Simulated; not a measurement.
CeO$_{2}$ (fluorite, Fm-3m), DFT-LDA with PAW potentials. The conduction-band minimum lies at L, with 4 equivalent valleys. Second derivatives d²E/dk² of the lowest band at one valley (eV·Å²), along Cartesian directions:

```csv
direction,d²E/dk²
[100],2.549
[010],2.549
[001],2.549
[110],4.356
[101],0.7428
[011],0.7428
```

Q: Find the principal effective masses, the density-of-states mass and the conductivity mass.

A: Off-diagonal terms follow from H_xy = H[110] − (H_xx + H_yy)/2, and m*/mₑ = 7.620 eV·Å² over each eigenvalue: 1.2, 10, 10. One valley's DOS mass (m₁m₂m₃)^(1/3) = 5.1, conductivity mass 3/(Σ 1/mᵢ) = 3.0 mₑ.

Q: What effective density of states Nc follows at 300 K for parabolic valleys?

A: Nc = 2.509e19 × 4 × (5.1)^(3/2) ≈ 1.2e21 cm⁻³.

Q: With the computed static dielectric constant 26.7 (mean of the diagonal), estimate a hydrogenic donor's binding energy and radius.

A: E = 13.606 eV × 3.0/26.7² ≈ 57 meV; a = 0.529 Å × ε/m* ≈ 4.7 Å. This is a formal estimate only: the lowest conduction band is mainly Ce 4f, and excess electrons in CeO$_{2}$ localise on Ce as small polarons (Ce³⁺), which neither the hydrogenic model nor LDA without a Hubbard U describes.

The LDA relaxation kept the symmetry of its start; phonons on a q-mesh show no instability. The run is not spin-polarised. The 4f shell is in the valence. No Hubbard U is applied. Spin–orbit coupling is left out wherever it is not named.

Potentials: the later of the program's two PAW sets.
